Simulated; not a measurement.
Relaxed-ion elastic tensor of Ru (bcc (W type), Im-3m) in GPa (Voigt order), the unnamed program at the PBEsol level (PAW); density 12.21 g/cm³, 13.75 Å³ per atom.

```
48.6   445   445   0.0   0.0   0.0
 445  48.6   445   0.0   0.0   0.0
 445   445  48.6   0.0   0.0   0.0
 0.0   0.0   0.0   189   0.0   0.0
 0.0   0.0   0.0   0.0   189   0.0
 0.0   0.0   0.0   0.0   0.0   189
```

Q: Is the crystal mechanically stable?

A: No: the smallest eigenvalue of C is -396 GPa.

The start of the workflow was typed in or built on a structure type; neither database checked (COD, Materials Project) lists it. It is not the phase usual at ambient conditions (space group No. 194). The cell was relaxed with PBEsol under the symmetry of its start. At this level the phase is mechanically unstable. The run is not spin-polarised. As this level gives no gap, shear constants depend on the k-mesh and smearing (Fermi–Dirac, 0.1 eV here). On the denser mesh and wider smearing of the elastic run this cell carries a stress of 0.5 GPa.

Potentials: the earlier of the program's two PAW sets. The files were generated under PBE; for other functionals the program regenerates the frozen cores, and for LDA and PBEsol the local potential too.
